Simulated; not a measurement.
SiBCN:
```xyz
4
Lattice="2.8617 0.0000 0.0000 -1.4308 2.4783 0.0000 0.0000 0.0000 4.6350" Properties=species:S:1:pos:R:3 pbc="T T T"
B      0.0000     1.6522     2.2777
Si     1.4308     0.8261     0.0080
C      0.0000     1.6522     0.6762
N      1.4308     0.8261     2.8318
```

Relaxed with PBEsol. Special points in fractions of this cell's reciprocal vectors: Γ (0.000, 0.000, 0.000); M (0.500, 0.000, 0.000); K (0.333, 0.333, 0.000); A (0.000, 0.000, 0.500); L (0.500, 0.000, 0.500); H (0.333, 0.333, 0.500).

Problem. List the band energies nearest the valence-band maximum at these points for PBEsol (plane waves, PAW).

Solution. In eV from the valence-band maximum; about four levels below and three above (degenerate sets whole), none deeper than 8.9 eV; points with the same levels are listed once.

| k | below | above |
|---|---|---|
| Γ | -2.77 -2.77 -1.10 0.00 0.00 | 3.71 6.41 6.41 |
| M | -6.73 -4.82 -4.41 -1.47 | 3.27 4.64 7.35 |
| K | -6.60 -5.71 -4.90 -4.64 | 2.40 8.73 8.80 |
| A | -2.59 -2.59 -0.31 -0.31 | 4.30 6.60 6.63 6.63 |
| L | -4.44 -3.71 -3.17 -2.29 | 2.81 4.50 6.19 |
| H | -7.22 -6.42 -2.91 -2.73 | 5.50 5.74 6.70 |

Space group P3m1. The start of the workflow was typed in or built on a structure type; neither database checked (COD, Materials Project) lists it. Its standing as an ambient phase is unchecked. The PBEsol relaxation kept the symmetry of its start; phonons on a q-mesh show no instability. The volume moved by -19 % from the start of the relaxation.

Potentials: the earlier of the program's two PAW sets. The files were generated under PBE; for other functionals the program regenerates the frozen cores, and for LDA and PBEsol the local potential too.
